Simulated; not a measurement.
Level of theory: DFT PBE, scalar-relativistic, plane waves, PAW. All cells share a 420 eV cutoff and Γ-centred k meshes spaced about 0.3 Å⁻¹ or finer (0.25 for metals, 2π included). No spin polarisation.

This relaxed SrMg₄ cell comes from a structure search over trial cells.

```
CELL_PARAMETERS angstrom
-3.62523 3.62523 2.70561
3.62523 -3.62523 2.70561
3.62523 3.62523 -2.70561
ATOMIC_POSITIONS crystal
Sr 0.00000 0.00000 0.00000
Mg 0.50000 0.19805 0.69805
Mg 0.50000 0.80195 0.30195
Mg 0.19805 0.50000 0.69805
Mg 0.80195 0.50000 0.30195
```

Wave vectors count in units of this cell's reciprocal vectors.

**Question.** Is it a true minimum?

**Answer.** It is unstable on this q mesh. The phonons on a 2×2×2 q mesh of the computed 5-atom cell go imaginary, to 33i cm⁻¹ at q = (0.00, 0.00, 0.00). (Phonon run: 8×8×8 k mesh, Gaussian smearing of 0.10 eV.) Sr has 8 Mg at 3.48 Å and 8 Mg at 3.90 Å; Mg has 1 Mg at 2.87 Å, 2 Mg at 3.10 Å, 4 Mg at 3.38 Å, 2 Sr at 3.48 Å and 2 Sr at 3.90 Å.

Phonons of metals hang on the k mesh and the smearing.

Wall-clock times, where recorded: PBE cell relaxation (5 atoms), 49 s on one thread; PBE phonon run, 6.1 min on 3 threads. They ran on Arm Neoverse V2. Each time covers all that its run computed. The hosts were shared with other jobs. The program was a development build.
